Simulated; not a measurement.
Data:

ZrRh:
Space group Pm-3m (No. 221); a = 3.279 Å, b = 3.279 Å, c = 3.279 Å, α = 90.00°, β = 90.00°, γ = 90.00°

```tsv
atom	site	symmetry	x	y	z
Rh	1a	m-3m	0.0000	0.0000	0.0000
Zr	1b	m-3m	0.5000	0.5000	0.5000
```

This is the r²SCAN-relaxed structure.

Q: All from r²SCAN in a plane-wave PAW code, unless another level is named. Give the Poisson's ratio.

A: 0.43.

Q: Predict the highest zone-centre frequency.

A: 158 cm⁻¹.

Q: Give the elastic constants (relaxed ions, GPa).

A: C11 = 189, C12 = 168, C44 = 41.4.

The workflow started from an entry of the Crystallography Open Database (COD), which files this formula under 2 space groups. Its standing as an ambient phase is unchecked. The cell was relaxed with r²SCAN under the symmetry of its start; of distortions, only those at the zone centre were tested. The run is not spin-polarised. As this level gives no gap, shear constants depend on the k-mesh and smearing (Fermi–Dirac, 0.1 eV here). As this level gives no gap, phonon frequencies hold no LO–TO term and depend on the k-mesh and smearing (Fermi–Dirac, 0.1 eV here). On the denser mesh and wider smearing of the elastic run this cell carries a stress of 0.3 GPa.

Potentials: the later of the program's two PAW sets.
